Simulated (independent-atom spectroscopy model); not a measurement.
X-ray fluorescence of TaSiAs

Material: TaSiAs, density 9.804 g/cm³ (from a cell in the Crystallography Open Database). Calculated with the Sherman equation for a thick sample under monochromatic light: primary fluorescence only, ideal detector. Only a fixed set of main lines is modelled (Kα, Kβ; from Sc Lℓ, Lη, Lα, Lβ1-4,6,15, Lγ1-3; from Gd Mα and Mβ, which are rough), and Siegbahn partners within 80 eV are merged at their weighted mean. Lines under 1 keV or 0.3 % are left out.

Conditions: 17.479 keV photons, incidence 90°, take-off 30° from the surface.

```csv
energy (keV),assignment,relative intensity,depth (μm)
1.709,"Ta Mα1,2",1.1,0.26
7.173,Ta Lℓ,2.6,2.4
8.140,"Ta Lα1,2",72.8,3.1
8.428,Ta Lη,1.3,3.4
9.213,Ta Lβ4,9.3,4.0
9.316,Ta Lβ6,1.0,4.0
9.343,Ta Lβ1,59.3,4.1
9.488,Ta Lβ3,12.5,4.2
9.651,"Ta Lβ2,15",17.6,4.3
10.532,"As Kα1,2",100.0,2.8
10.895,Ta Lγ1,8.0,3.0
11.251,"Ta Lγ2,3",3.4,2.5
11.724,"As Kβ1,3",13.0,2.5
11.864,As Kβ2,0.49,2.5
```

The depth is the 1/e sampling depth of each line in this geometry.

No peak is listed for Si: its lines are not excited, lie outside the range or fall under the cut.
